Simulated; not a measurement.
Na₃Bi in space group P6_3/mmc (No. 194; Na on 4f, Na on 2b, Bi on 2c) is relaxed with the unnamed program at the PBE level (PAW). What lattice parameters of the conventional cell result?

a = 5.477 Å, c = 9.745 Å.

Give the free coordinates with the occupied sites.

In one choice of origin and axes:

| atom | site | symmetry | x | y | z |
|---|---|---|---|---|---|
| Na | 4f | 3m. | 0.6667 | 0.3333 | 0.0826 |
| Na | 2b | -6m2 | 0.0000 | 0.0000 | 0.2500 |
| Bi | 2c | -6m2 | 0.3333 | 0.6667 | 0.2500 |

The first step of the workflow began from a Materials Project structure, measured or hypothetical; the Crystallography Open Database files this formula in space group No. 194, but the cells were not matched. Whether it is the stable phase at ambient conditions was not checked. The cell was relaxed with PBE under the symmetry of its start; its stability against distortions is not shown here. Axis ratios of metals converge slowly with the k-mesh, so a and c are less sure than the volume. Spin–orbit coupling is left out wherever it is not named.

Potentials: the later of the program's two PAW sets.
